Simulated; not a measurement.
A starting guess for NaI:

```xyz
2
Lattice="0.0000 3.2364 3.2364 3.2364 0.0000 3.2364 3.2364 3.2364 0.0000" Properties=species:S:1:pos:R:3 pbc="T T T"
Na     0.0000     0.0000     0.0000
I      3.2364     3.2364     3.2364
```

Problem. What pressure does the unnamed program at the PBEsol level (PAW) find here?

Solution. -0.5 GPa.

Problem. Cell and atoms are relaxed under the start's symmetry. What changes?

Solution. The volume shrinks by 3.3 % and the energy changes by -2 meV/atom; space group Fm-3m. Structure at the end of this first relaxation, on a coarse k-mesh:
```xyz
2
Lattice="0.0000 3.2003 3.2003 3.2003 0.0000 3.2003 3.2003 3.2003 0.0000" Properties=species:S:1:pos:R:3 pbc="T T T"
Na     0.0000     0.0000     0.0000
I      3.2003     3.2003     3.2003
```

The cell was relaxed with PBEsol under the symmetry of its start. Spin–orbit coupling is left out wherever it is not named.

Potentials: the later of the program's two PAW sets.
